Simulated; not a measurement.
K2Te2Pt:
Space group Immm (No. 71); a = 3.9878 Å, b = 7.9465 Å, c = 10.3124 Å, α = 90.00°, β = 90.00°, γ = 90.00°

| atom | site | symmetry | x | y | z |
|---|---|---|---|---|---|
| K | 4j | mm2 | 0.0000 | 0.5000 | 0.2056 |
| Te | 4h | m2m | 0.5000 | 0.2209 | 0.0000 |
| Pt | 2a | mmm | 0.0000 | 0.0000 | 0.0000 |
(The calculation used a cell of 5 atoms; values per cell refer to that cell.)

Relaxed at zero pressure with plane-wave PAW r²SCAN.

**Question.** The volume is lowered by 3 % and shape and atoms relax at that volume. What pressure results, and how do the axes share the change?

**Answer.** 0.8 GPa; a -0.5 %, b -1.2 %, c -1.3 %; the energy rises by 2 meV/atom.

**Question.** The gap sampled on the k-mesh is 1.02 eV before. And after?

**Answer.** 1.02 eV.

**Question.** Give the new structure.

**Answer.** 
Space group Immm (No. 71); a = 3.9696 Å, b = 7.8484 Å, c = 10.1744 Å, α = β = γ = 90.00°

| atom | site | symmetry | x | y | z |
|---|---|---|---|---|---|
| K | 4j | mm2 | 0.0000 | 0.5000 | 0.2055 |
| Te | 4h | m2m | 0.5000 | 0.2237 | 0.0000 |
| Pt | 2a | mmm | 0.0000 | 0.0000 | 0.0000 |

The phase is kept; no other phase was compared at this pressure.

The first step of the workflow began from a Materials Project structure, measured or hypothetical; the Crystallography Open Database copy checked does not list it. Its standing as an ambient phase is unchecked. The r²SCAN relaxation kept the symmetry of its start; whether a distortion lowers the energy is not shown. No spin polarisation was allowed. Scalar-relativistic: spin–orbit coupling is off unless named, which matters more the heavier the elements.

Potentials: the later of the program's two PAW sets.
